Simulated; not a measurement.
A run. Input:

Input:
```yaml
crystal:
  lattice:
    - [4.6402906511, 0.0, 0.0]
    - [0.0, 4.6402906511, 0.0]
    - [0.0, 0.0, 3.0549425152]
  atoms:
    - { symbol: Mg, position: [0.5, 0.5, 0.5] }
    - { symbol: Mg, position: [0.0, 0.0, 0.0] }
    - { symbol: F, position: [0.6965762745, 0.6965762745, 0.0] }
    - { symbol: F, position: [0.3034237255, 0.3034237255, 0.0] }
    - { symbol: F, position: [0.8034237255, 0.1965762745, 0.5] }
    - { symbol: F, position: [0.1965762745, 0.8034237255, 0.5] }
kpoints:
  mp_grid: { grid: [5, 5, 7] }
  band_path:
    path:
      - [[0.0, 0.0, 0.0], [0.0, 0.5, 0.0], [0.5, 0.5, 0.0], [0.0, 0.0, 0.0], [0.0, 0.0, 0.5], [0.0, 0.5, 0.5], [0.5, 0.5, 0.5], [0.0, 0.0, 0.5]]  # Γ-X-M-Γ-Z-R-A-Z
      - [[0.0, 0.5, 0.0], [0.0, 0.5, 0.5]]  # X-R
      - [[0.5, 0.5, 0.0], [0.5, 0.5, 0.5]]  # M-A
    npoints: 3
hamiltonian:
  xc: hse06
  pseudopotentials: { kind: paw }
scf:
  n_extra_bands: 8
  occupations: { method: fixed }
checkpoint: { write: static.run }
output:
  forces: true
  stress: true
  eigenvalues: true
  dos:
    e_range: [-15.0, 12.0]
    de: 0.05
    projected: { site_lists: { cell: [F, Mg] } }
```

Output (shortened):

```
WARN output.stress: scf.convergence.dr2_threshold = 1e-7 eV (the SCF's general default) is looser than the 6e-10 eV advised for a printed stress (1e-10 eV for …
WARN output.stress: scf.exx.energy_threshold = 1e-6 eV is looser than the 6e-8 eV advised for a stress under a hybrid functional (1e-8 eV for each atom of the …
Pseudopotential: Mg, paw, valence charge 10
Pseudopotential: F, paw, valence charge 7
Functional definition: HSE06
davidson cushion auto → on  (no smearing: the cushion is to keep the highest requested band from converging to the state above it …
Crystal: 6 atoms, lattice volume = 65.780 Å³
Basis set: ecut = 420 eV, 1259 PW (Γ), exchange–correlation on 64×64×48 points (8 copies of the dense FFT grid, shifted against one another)
Bands: 32, of which v1, the nominal top of the filled ones, is band 24 counted from 1 (23 counted from 0)
Symmetry: 16 space group operations
Space group: P42/mnm (ITA 136), of the structure as read, at distance tolerance 4.0e-5 Å
k-points: 24 of 175
SCF iter   1: F=—  HF=-7091.084890 eV  |F-HF|=—  |Δ(HF+E_count)|=         —  Δρ=7.07e-4  dr2=1.88e-4  ethr=1.77e-3  ⟨swp⟩=2.0  Hψ=5370  notcnv=0
preconditioner: auto → none
SCF iter   2: F=-7091.085495 eV  HF=-7091.085354 eV  |F-HF|=1.41e-4  |Δ(HF+E_count)|=   4.64e-4  Δρ=3.35e-4  dr2=3.89e-5  ethr=3.92e-7  ⟨swp⟩=4.7  Hψ=2571  notcnv=0  defer=1
SCF 1 stopped early in 2 iterations: F = -7091.085495 eV  dr2 = 3.89e-5
Crystal: 6 atoms, lattice volume = 65.780 Å³
Exchange kernel: α = 0.2500, screened, ω = 0.2079 Å⁻¹, Wigner–Seitz truncation, v(0) = 1046.5161 eV·Å³, q-mesh 5×5×7, nearest image of the exchange supercell L …
Frozen-core exchange: fock
SCF iter   1: F=—  HF=-7091.300327 eV  |F-HF|=—  |Δ(HF+E_count)|=         —  Δρ=8.26e-3  dr2=3.81e-2  ethr=8.11e-7  ⟨swp⟩=6.8  Hψ=3750  notcnv=0
preconditioner: auto → none
SCF iter   2: F=—  HF=-7091.288910 eV  |F-HF|=—  |Δ(HF+E_count)|=   1.14e-2  Δρ=4.84e-3  dr2=4.70e-3  ethr=8.11e-7  ⟨swp⟩=4.1  Hψ=2953  notcnv=0
SCF iter   3: F=—  HF=-7091.297689 eV  |F-HF|=—  |Δ(HF+E_count)|=   8.78e-3  Δρ=2.01e-3  dr2=1.75e-3  ethr=8.11e-7  ⟨swp⟩=3.9  Hψ=2450  notcnv=0
SCF iter   4: F=—  HF=-7091.297158 eV  |F-HF|=—  |Δ(HF+E_count)|=   5.31e-4  Δρ=4.85e-4  dr2=1.26e-4  ethr=8.11e-7  ⟨swp⟩=3.0  Hψ=2223  notcnv=0
SCF iter   5: F=—  HF=-7091.297255 eV  |F-HF|=—  |Δ(HF+E_count)|=   9.64e-5  Δρ=2.58e-4  dr2=3.31e-5  ethr=2.20e-7  ⟨swp⟩=3.2  Hψ=1881  notcnv=0
iter 6 solved again at ethr=3.13e-10 eV; its pass at ethr=6.13e-8 eV (dr2=1.50e-7 eV) is discarded
SCF iter   6: F=-7091.297240 eV  HF=-7091.297245 eV  |F-HF|=5.50e-6  |Δ(HF+E_count)|=   9.10e-6  Δρ=2.58e-5  dr2=1.70e-7  ethr=3.13e-10  ⟨swp⟩=4.0  Hψ=4299  notcnv=0
SCF 2 stopped early in 6 iterations: F = -7091.297240 eV  dr2 = 1.70e-7
  Residual-converged pass: ⟨swp⟩=2.9  Hψ=1571  notcnv=0  max |occ|·‖R‖ = 6.6e-6 eV (tolerance 6.7e-6 eV)  dr2=1.71e-7  dr2_onsite=2.07e-8  max |Δocc| = 0.0e0
hybrid outer 1: dexx = +1.065e-2 eV, tail = 8.90e-5 eV
Crystal: 6 atoms, lattice volume = 65.780 Å³
Exchange kernel: α = 0.2500, screened, ω = 0.2079 Å⁻¹, Wigner–Seitz truncation, v(0) = 1046.5161 eV·Å³, q-mesh 5×5×7, nearest image of the exchange supercell L …
Frozen-core exchange: fock
SCF iter   1: F=—  HF=-7091.297501 eV  |F-HF|=—  |Δ(HF+E_count)|=         —  Δρ=5.39e-5  dr2=1.26e-6  ethr=9.28e-7  ⟨swp⟩=2.6  Hψ=1722  notcnv=0
preconditioner: auto → none
SCF iter   2: F=—  HF=-7091.297501 eV  |F-HF|=—  |Δ(HF+E_count)|=   4.09e-7  Δρ=2.61e-5  dr2=1.78e-7  ethr=2.23e-9  ⟨swp⟩=4.0  Hψ=2566  notcnv=0
SCF iter   3: F=—  HF=-7091.297501 eV  |F-HF|=—  |Δ(HF+E_count)|=   4.22e-7  Δρ=8.99e-6  dr2=1.89e-8  ethr=3.18e-10  ⟨swp⟩=4.0  Hψ=2319  notcnv=0  defer=2
SCF iter   4: F=-7091.297501 eV  HF=-7091.297501 eV  |F-HF|=6.12e-10  |Δ(HF+E_count)|=   8.82e-9  Δρ=1.53e-6  dr2=1.13e-9  ethr=3.69e-11  ⟨swp⟩=3.0  Hψ=2093  notcnv=0
SCF 3 converged in 4 iterations: F = -7091.297501 eV  dr2 = 1.13e-9
  Residual-converged pass: ⟨swp⟩=3.0  Hψ=1866  notcnv=0  max |occ|·‖R‖ = 7.7e-7 eV (tolerance 7.7e-7 eV)  dr2=1.12e-9  dr2_onsite=1.58e-10  max |Δocc| = 0.0e0
hybrid outer 2: dexx = +4.152e-7 eV, tail = 3.48e-8 eV, Δε = 2.55e-3 eV (about 1.02e-4 eV left of the loop's levels), ΔF = 1.19e-3 eV/Å (tail 6.02e-4)
the search or the solves at the SCF's close seem to have found levels that the self-consistency loop had missed (the run counts 2) …
NSCF: frozen V_eff on 30 k-points
hybrid SCF converged: 2 outer / 10 inner (+2 warm-up), last move |dexx| = 4.15e-7 eV, tail = 3.48e-8 eV
Stability not checked (fock_operator)
Free energy (F): -7091.297501 eV
Frozen-core exchange: fock
Harris-Foulkes:  -7091.297501 eV  (|F-HF|=6.12e-10)
Internal energy: -7091.297501 eV  (E = F + TS)
E sigma→0 (E₀):  -7091.297501 eV
Fermi energy:    0.581043 eV
--- Per-component energies (eV) ---
  E_band       = -959.129271
  E_kinetic    = 994.714386
  E_local      = -5329.750444  (includes V_loc(G=0)·N_el)
  E_nonlocal   = 477.195818
  E_hartree    = 1926.314178
  E_xc         = -305.607847
  E_vxc        = -388.771349  (∫ρ·V_xc dr)
  E_exx        = -210.931852  (= α·E_x^exact, valence–valence)
  E_paw        = -1253.271475  (= ΣΔE_a)
  E_vpaw       = -143.292261  (= ΣTr[D̂ρ^β])
  E_aug_tail   = 0.008339  (compensation charges beyond the density's cutoff)
  E_ewald      = -3389.778052
  E_core_change = -0.190554  (= ΣΔE_core)
  E_smearing   =  0.000000  (= −TS)
  E_closure    = 0.000001  (closes the sum)
  Σ components = -7091.297501   (vs F -7091.297501, Δ=9.09e-13)
  [band-id]    e_kinetic+e_local+e_nonlocal+2·e_hartree+e_vxc+2·e_exx+e_vpaw+e_augmentation_tail = -959.130858   (vs E_band -959.129271, Δ=-1.59e-3)
--- Forces (eV/Å), atoms counted from 1 ---
  atom   1  Mg     0.00000000     0.00000000     0.00000000
  atom   2  Mg     0.00000000     0.00000000     0.00000000
  atom   3  F     -0.00180179    -0.00180179     0.00000000
  atom   4  F      0.00180179     0.00180179     0.00000000
  atom   5  F      0.00180179    -0.00180179     0.00000000
  atom   6  F     -0.00180179     0.00180179     0.00000000
  max |Σ_I F_I| component: 0.00e0 eV/Å
--- Stress (GPa, compression-positive) ---
        0.030721       0.000000       0.000000
        0.000000       0.030721       0.000000
        0.000000       0.000000      -0.016944
  P = ⅓ Tr σ = 0.0148 GPa (0.148 kbar)
--- Band table (eV; the first three rows and the last of 24) ---
  k-point 0: bands = ["-74.1003", "-74.0995", "-39.0320", "-39.0320", "-39.0071", "-39.0071", "-39.0038", "-38.9997", "-21.6855", "-20.8463", "-20.8463", "-20.7869", "-3.5362", "-1.9643", "-1.5206", "-1.5206", "-1.3135", "-1.2754", "-0.6153", "-0.6153", …
  k-point 1: bands = ["-74.0998", "-74.0991", "-39.0296", "-39.0296", "-39.0121", "-39.0085", "-39.0070", "-39.0070", "-21.6091", "-20.8349", "-20.8349", "-20.7950", "-3.4045", "-1.8245", "-1.5034", "-1.4545", "-1.4545", "-1.3508", "-0.7912", "-0.7912", …
  k-point 2: bands = ["-74.0987", "-74.0982", "-39.0307", "-39.0283", "-39.0239", "-39.0239", "-39.0070", "-39.0070", "-21.4098", "-20.8393", "-20.8092", "-20.8092", "-3.0562", "-1.8596", "-1.6312", "-1.4351", "-1.3990", "-1.3990", "-1.1807", "-1.0292", …
  k-point 23: bands = ["-74.0977", "-74.0977", "-39.0453", "-39.0449", "-39.0188", "-39.0186", "-39.0078", "-39.0074", "-21.0269", "-21.0018", "-20.8344", "-20.8274", "-3.1317", "-3.0711", "-2.3737", "-2.3628", "-1.1988", "-0.9000", "-0.7828", "-0.5612", …
```

Cost: about 8 core-minutes (a rough figure) on shared cores.

Space group P4_2/mnm (rutile). The cell was relaxed with HSE06 under the symmetry of its start.

Potentials: the later of the program's two PAW sets.

The program is a plane-wave DFT code.
